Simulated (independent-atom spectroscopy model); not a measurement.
X-ray reflectivity of CoSi₂ / Si

Model calculation of the specular X-ray reflectivity by Parratt recursion with Névot-Croce roughness and Henke factors; no beam divergence or background; θ is the grazing angle of incidence, not 2θ. Photon energy 8047.8 eV; layers from the top.

```
layer  density (g/cm³)  thickness (nm)  roughness of its top (nm)
CoSi₂             4.52            6.09                       0.48
   Si             2.33       substrate                       0.35
```

(θ (°), log₁₀ R): (0.100, -0.03), (0.150, -0.04), (0.200, -0.08), (0.250, -0.43), (0.300, -0.71), (0.350, -0.94), (0.400, -1.17), (0.450, -1.41), (0.500, -1.65), (0.550, -1.92), (0.600, -2.21), (0.650, -2.54), (0.700, -2.92), (0.750, -3.30), (0.800, -3.53), (0.850, -3.49), (0.900, -3.38), (0.950, -3.30), (1.000, -3.27), (1.050, -3.29), (1.100, -3.34), (1.150, -3.44), (1.200, -3.56), (1.250, -3.73), (1.300, -3.94), (1.350, -4.21), (1.400, -4.55), (1.450, -4.93), (1.500, -5.13), (1.550, -4.98), (1.600, -4.78), (1.650, -4.64), (1.700, -4.57), (1.750, -4.55), (1.800, -4.57), (1.850, -4.63), (1.900, -4.74), (1.950, -4.88), (2.000, -5.07), (2.050, -5.33), (2.100, -5.69), (2.150, -6.20), (2.200, -6.79), (2.250, -6.46), (2.300, -6.06), (2.350, -5.83), (2.400, -5.71), (2.450, -5.65), (2.500, -5.65), (2.550, -5.70), (2.600, -5.78), (2.650, -5.91), (2.700, -6.08), (2.750, -6.32), (2.800, -6.65), (2.850, -7.14), (2.900, -8.13), (2.950, -8.08), (3.000, -7.32), (3.050, -6.99)

The reflectivity stays below one half from 0.25° on. Away from its ends the grid shows 4 minima deeper than 0.02 in log₁₀ R, and log₁₀ R is -7.0 at 3.05°.
